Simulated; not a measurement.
## MgTe: computed property card

MgTe:
```
MgTe
1.0
    4.19881     0.00000     0.00000
   -2.09940     3.63627     0.00000
    0.00000     0.00000     6.83771
Mg Te
2 2
Direct
  0.00000   0.00000   0.00000
  0.00000   0.00000   0.50000
  0.33333   0.66667   0.25000
  0.66667   0.33333   0.75000
```

Space group P6_3/mmc (No. 194), NiAs type; conventional cell a = b = 4.199 Å, c = 6.838 Å, α = β = 90.00°, γ = 120.00°.

Method: HSE06 in a plane-wave PAW code. The cell and atoms are relaxed at this level. Other levels are named where they apply.

Cell and energy:

```
Quantity             Result
---------------  ----------
Volume per atom    26.10 Å³
Density          4.83 g/cm³
```

Electronic structure:

```
Quantity                                                                                           Value
----------------------------------------  --------------------------------------------------------------
Band gap                                                                              1.50 eV (indirect)
Valence-band maximum                                                                                at Γ
Conduction-band minimum                                                      at K (2 equivalent valleys)
Smallest direct gap on the standard path                                                         2.77 eV
Gap with spin–orbit coupling              1.24 eV (at the special points and the edges found without it)
```

Mechanics:

```
Item                                  Result
----------------------------------  --------
Bulk modulus (Birch–Murnaghan fit)  50.6 GPa
Pressure derivative B′                   4.2
```

Charges:

```
Property                     Result
-------------  --------------------
Bader charges  Mg +1.63, Te -1.63 e
```

The cell is a constructed one: a structure type filled with these elements; the Crystallography Open Database copy checked does not list it. COD files the formula under space group No. 186. Its standing as an ambient phase is unchecked. The cell was relaxed with HSE06 under the symmetry of its start; its stability against distortions is not shown here. The hybrid was solved on a coarse mesh, the path and, where they were found, the r²SCAN edge points; its band edges are the extreme levels among these. Spin–orbit coupling is left out wherever it is not named.

Potentials: the later of the program's two PAW sets.
